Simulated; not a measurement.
As:
```xyz
2
Lattice="1.9060 1.1004 3.5959 -1.9060 1.1004 3.5959 0.0000 -2.2009 3.5959" Properties=species:S:1:pos:R:3 pbc="T T T"
As     0.0000     0.0000     2.4421
As     0.0000     0.0000     8.3456
```

Relaxed with PBE. Special points in fractions of this cell's reciprocal vectors: Γ (0.000, 0.000, 0.000); T (0.500, 0.500, 0.500); H2 (0.771, 0.229, 0.500); H0 (0.500, -0.229, 0.229); L (0.500, 0.000, 0.000); S0 (0.365, -0.365, 0.000); S2 (0.635, 0.000, 0.365); F (0.500, 0.000, 0.500).

Question: List the band energies nearest the Fermi level at these points for DFT-PBE with PAW potentials.

Answer: In eV from the Fermi level; about four levels below and three above (degenerate sets whole), none deeper than 8.9 eV; points with the same levels are listed once.

```
k                     below           above
--  -----------------------  --------------
Γ   -6.16 -2.48 -1.95 -1.95  1.57 2.75 2.75
T         -1.70 -1.70 -0.70  0.79 0.79 1.62
H2        -5.62 -5.13 -1.45  1.15 5.02 5.22
L   -2.80 -2.75 -0.51 -0.35  0.34 1.37 8.79
S0        -5.87 -3.44 -3.43  2.94 3.10 5.45
F         -5.77 -4.05 -3.93  1.56 5.07 6.57
```

Space group R-3m (A7 (α-As type)). Symmetry was held in the PBE relaxation. Scalar-relativistic: spin–orbit coupling is off unless named, which matters more the heavier the elements.

Potentials: the later of the program's two PAW sets.
